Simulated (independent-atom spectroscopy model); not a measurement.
Calculated: angle-resolved photoelectron peak ratio of a uniform film on a substrate, with effective attenuation lengths from TPP-2M inelastic mean free paths (nominal band gaps) corrected for elastic scattering by the single-scattering albedo, Dirac-Hartree-Slater cross sections, magic-angle geometry in the dipole approximation. Angles are from the surface normal. Film Al₂O₃ (3.6 g/cm³) on InP (4.81 g/cm³), photon energy 1253.6 eV, peaks O 1s (film) and In 3d5/2 (substrate).

Attenuation lengths: 1.68 nm for the film peak in the film, 1.85 nm for the substrate peak in the film and 1.61 nm in the substrate.

Question: The model is R = R∞·[1 − exp(−d/(L_f cos θ))]/exp(−d/(L_s cos θ)), with L_f and L_s the lengths of the film and substrate peaks in the film, and R∞ = 0.7344 the ratio of the two bulk signals. How thick is the film?

```csv
emission angle (°),film/substrate ratio
0,2.71
10,2.79
20,3.05
30,3.60
40,4.69
45,5.65
50,7.15
55,9.71
```

Answer: d = 2.8 nm. At normal emission 1 − exp(−d/L_f) = 0.812 and exp(−d/L_s) = 0.220, which gives R ≈ 2.71.
